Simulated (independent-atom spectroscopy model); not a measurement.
Angle-resolved photoemission from 0.83 nm WS₂ on GaN

Model calculation of the angle-resolved photoelectron peak ratio of a uniform film on a substrate, with effective attenuation lengths from TPP-2M inelastic mean free paths (nominal band gaps) corrected for elastic scattering by the single-scattering albedo, Dirac-Hartree-Slater cross sections, magic-angle geometry in the dipole approximation. Angles are from the surface normal. Film WS₂ (7.24 g/cm³) on GaN (6.15 g/cm³), photon energy 1486.7 eV, peaks W 4d5/2 (film) and Ga 2p3/2 (substrate).

Attenuation lengths: 1.82 nm for the film peak in the film, 0.740 nm for the substrate peak in the film and 0.707 nm in the substrate.

The ratio is R = R∞·[1 − exp(−d/(L_f cos θ))]/exp(−d/(L_s cos θ)), with L_f and L_s the first two lengths and R∞ = 0.4624 the ratio of the bulk signals, which holds the third.

| emission angle (°) | film/substrate ratio |
| --- | --- |
| 0 | 0.520 |
| 10 | 0.535 |
| 20 | 0.587 |
| 30 | 0.691 |
| 40 | 0.897 |
| 45 | 1.07 |
| 50 | 1.34 |
| 55 | 1.79 |
